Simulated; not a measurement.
Here is the system:

SiO$_{2}$:
```cif
data_O8Si4
_chemical_formula_sum 'Si4 O8'
_space_group_name_H-M_alt 'P41212'
_space_group_IT_number 92
_space_group_name_Hall 'P 4abw 2nw'
_cell_length_a 5.03058
_cell_length_b 5.03058
_cell_length_c 7.01384
_cell_angle_alpha 90.000
_cell_angle_beta 90.000
_cell_angle_gamma 90.000
loop_
_atom_site_label
_atom_site_type_symbol
_atom_site_symmetry_multiplicity
_atom_site_Wyckoff_symbol
_atom_site_fract_x
_atom_site_fract_y
_atom_site_fract_z
_atom_site_occupancy
Si1 Si 4 a 0.29770 0.29770 0.00000 1
O1 O 8 b 0.23973 0.10114 0.17794 1
```

This is the PBEsol-relaxed structure.

**Question.** All from DFT-PBEsol with PAW potentials, unless another level is named. Estimate the Born charges (a third of the trace).

**Answer.** Si +3.34, O -1.67 e.

**Question.** What about the static dielectric constant ε0 (ions relaxed, cell fixed)?

**Answer.** 4.14 (xx = yy), 3.93 (zz).

**Question.** What about the electronic dielectric constant ε∞ (DFPT)?

**Answer.** 2.28 (xx = yy), 2.26 (zz).

Space group P4_12_12. Symmetry was held in the PBEsol relaxation; of distortions, only those at the zone centre were tested.

Potentials: the later of the program's two PAW sets.
